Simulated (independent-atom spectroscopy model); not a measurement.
Photoelectron survey of YbInCu₄

Material: YbInCu₄, density 9.818 g/cm³ (from a cell in the Crystallography Open Database). Simulated without chemical shifts from Dirac-Slater cross sections, dipole angular factors and TPP-2M paths; analyser transmission is flat. The TPP-2M gap parameter is set to 0, which shortens the paths if the solid is an insulator. Listed are full shells bound by more than 14 eV, with kinetic energy above 150 eV and area above 1 % of the strongest (a doublet is listed only if both partners pass the cuts on binding and kinetic energy, and then whole if its stronger partner passes 1 %); Auger lines and the 2s levels of N, O and F are left out, and shallow levels are bands in real solids.

Conditions: photon energy 1253.6 eV, 54.7° between source and analyser.

| binding energy (eV) | assignment | relative intensity |
| --- | --- | --- |
| 16.9 | In 4d5/2 | 5.1 |
| 17.7 | In 4d3/2 | 3.6 |
| 24.1 | Yb 5p3/2 | 1.9 |
| 30.3 | Yb 5p1/2 | 0.88 |
| 73.5 | In 4p | 7.9 |
| 75.1 | Cu 3p3/2 | 23.3 |
| 77.3 | Cu 3p1/2 | 12.0 |
| 122.5 | Cu 3s | 12.1 |
| 122.9 | In 4s | 2.3 |
| 182.4 | Yb 4d5/2 | 24.7 |
| 191.2 | Yb 4d3/2 | 16.9 |
| 339.7 | Yb 4p3/2 | 11.8 |
| 388.7 | Yb 4p1/2 | 4.7 |
| 443.9 | In 3d5/2 | 38.0 |
| 451.4 | In 3d3/2 | 26.0 |
| 480.5 | Yb 4s | 3.8 |
| 665.3 | In 3p3/2 | 17.2 |
| 703.2 | In 3p1/2 | 7.9 |
| 827.2 | In 3s | 4.8 |
| 932.7 | Cu 2p3/2 | 100.0 |
| 952.3 | Cu 2p1/2 | 49.4 |
| 1096.7 | Cu 2s | 19.7 |

Q: How do the shares of the listed intensity compare with the atomic fractions?

A: Cu: 55.0 % of the intensity, 66.7 % of the atoms; In: 28.6 % of the intensity, 16.7 % of the atoms; Yb: 16.4 % of the intensity, 16.7 % of the atoms. Subshell cross sections and mean free paths differ from peak to peak.
